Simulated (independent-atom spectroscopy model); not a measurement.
Simulated survey. Each area is atoms × Dirac-Hartree-Slater cross section × dipole angular factor (unpolarised light) × TPP-2M mean free path, with flat transmission and tabulated elemental binding energies, so there are no chemical shifts. The TPP-2M gap parameter is set to 0, which shortens the paths if the solid is an insulator. Listed are full shells bound by more than 14 eV, with kinetic energy above 150 eV and area above 1 % of the strongest (a doublet is listed only if both partners pass the cuts on binding and kinetic energy, and then whole if its stronger partner passes 1 %); Auger lines and the 2s levels of N, O and F are left out, and shallow levels are bands in real solids. Conditions: photon energy 1253.6 eV, 54.7° between source and analyser; density 16.859 g/cm³.

Q: Which composition gives this spectrum?

```csv
binding energy (eV),relative intensity
24.1,2.7
30.8,1.3
49.3,1.4
51.7,9.5
65.3,3.9
71.2,100.0
74.5,78.2
101.7,4.1
160.0,55.2
308.2,16.7
314.6,88.8
331.6,59.4
343.5,7.0
432.4,5.7
519.4,36.6
609.1,11.5
725.4,9.6
```

In this model the signal per atom, relative to the largest, is 1.00 for the peak at 160.0, 0.905 for the peak at 71.2.

A. HoPt₃
B. HoPt
C. Ho₅Pt₃
D. HoPt₂

A: D. Assignments: 24.1 Ho 5p3/2, 30.8 Ho 5p1/2, 49.3 Ho 5s, 51.7 Pt 5p3/2, 65.3 Pt 5p1/2, 71.2 Pt 4f7/2, 74.5 Pt 4f5/2, 101.7 Pt 5s, 160.0 Ho 4d, 308.2 Ho 4p3/2, 314.6 Pt 4d5/2, 331.6 Pt 4d3/2, 343.5 Ho 4p1/2, 432.4 Ho 4s, 519.4 Pt 4p3/2, 609.1 Pt 4p1/2, 725.4 Pt 4s. Intensity over signal per atom gives Ho 55.2/1.00 ≈ 55, Pt 100.0/0.905 ≈ 110, in the ratio 1 : 2.
